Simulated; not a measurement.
Mo2CCl2:
```
CELL_PARAMETERS angstrom
      3.11041     0.00000     0.00000
     -1.55520     2.69369     0.00000
      0.00000     0.00000    38.00000
ATOMIC_POSITIONS crystal
  Cl 0.00000 0.00000 0.42081
  Mo 0.66667 0.33333 0.46962
  C  0.00000 0.00000 0.50000
  Mo 0.33333 0.66667 0.53038
  Cl 0.00000 0.00000 0.57919
```
Free-standing layer in the xy plane with vacuum along z and no interaction between images.

In-plane strain on the r²SCAN+D4-relaxed layer, atoms relaxed; r²SCAN+D4 (plane waves, PAW). Strained cells keep their symmetry and size, so buckling under compression is not allowed; words on stability below refer to the unstrained layer.

```csv
strain x / y (%),ΔE (meV/atom),tension xx (N/m),tension yy (N/m),thickness (Å),work function (eV)
-4 / -4,57.0,-14.75,-14.75,6.16,4.42
-2 / -2,13.8,-6.88,-6.88,6.08,4.63
-1 / 0,1.4,-2.61,-0.62,6.03,4.77
0 / 0,0.0,0.00,0.00,6.02,4.82
1 / 0,1.3,2.43,0.61,6.00,4.86
2 / 2,12.4,5.63,5.63,5.96,4.97
4 / 4,46.8,10.14,10.14,5.90,5.12
```

Space group P-3m1 (M2XT2 MXene (hcp sites)-type). The layer was typed in or built on a layer type; whether it exists free-standing was not checked. The r²SCAN+D4 relaxation kept the symmetry of its start; its stability against distortions is not shown here. No spin polarisation was allowed.

Potentials: the later of the program's two PAW sets.
